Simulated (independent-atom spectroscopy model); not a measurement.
## X-ray reflectivity of Si / Cr / GaN

Model calculation of the specular X-ray reflectivity by Parratt recursion with Névot-Croce roughness and Henke factors; no beam divergence or background; θ is the grazing angle of incidence, not 2θ. Photon energy 8047.8 eV; layers from the top.

```csv
layer,density (g/cm³),thickness (nm),roughness of its top (nm)
Si,2.21,12.4,0.86
Cr,6.91,4.34,0.61
GaN,6.15,substrate,0.11
```

```
θ (°)  log₁₀ R
  0.1    -0.01
 0.15    -0.02
  0.2    -0.03
 0.25    -0.07
  0.3    -0.21
 0.35    -0.76
  0.4    -1.05
 0.45    -1.26
  0.5    -1.59
 0.55    -2.05
  0.6    -2.38
 0.65    -2.32
  0.7    -2.28
 0.75    -2.40
  0.8    -2.68
 0.85    -3.12
  0.9    -3.60
 0.95    -3.66
    1    -3.60
 1.05    -3.66
  1.1    -3.84
 1.15    -4.08
  1.2    -4.34
 1.25    -4.63
  1.3    -4.71
 1.35    -4.47
  1.4    -4.28
 1.45    -4.21
  1.5    -4.28
 1.55    -4.43
  1.6    -4.60
 1.65    -4.68
  1.7    -4.69
 1.75    -4.75
  1.8    -4.90
 1.85    -5.15
  1.9    -5.46
 1.95    -5.74
    2    -5.97
 2.05    -6.31
  2.1    -6.99
 2.15    -7.15
  2.2    -6.47
 2.25    -6.19
  2.3    -6.07
 2.35    -6.01
  2.4    -5.95
 2.45    -5.91
  2.5    -5.90
 2.55    -5.92
```

The reflectivity stays below one half from 0.35° on. Away from its ends the grid shows 4 minima deeper than 0.02 in log₁₀ R, and log₁₀ R is -5.9 at 2.55°.
